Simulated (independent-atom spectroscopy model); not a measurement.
Simulated ion backscattering from a thin film (Rutherford cross sections with L'Ecuyer screening, mean atomic weights, no energy loss or resonances); ideal resolution, and atoms about as light as the ion give no peak. Conditions: 2 MeV ⁴He ions, scattering angle 170°.

Task: Which composition gives this spectrum?

```
energy (keV)  relative intensity
         147                0.18
         725                 2.9
        1854               100.0
```

In this model the signal per atom, relative to the largest, is 0.000599 for the peak at 147, 0.00833 for the peak at 725, 1.00 for the peak at 1854.

A. Li₄Bi₂O₅
B. Li₂BiO₂
C. Li₈BiO₆
D. Li₆Bi₂O₇

Result: D. Assignments: 147 Li, 725 O, 1854 Bi. Intensity over signal per atom gives Li 0.18/0.000599 ≈ 300, O 2.9/0.00833 ≈ 350, Bi 100.0/1.00 ≈ 100, in the ratio 6 : 7 : 2.
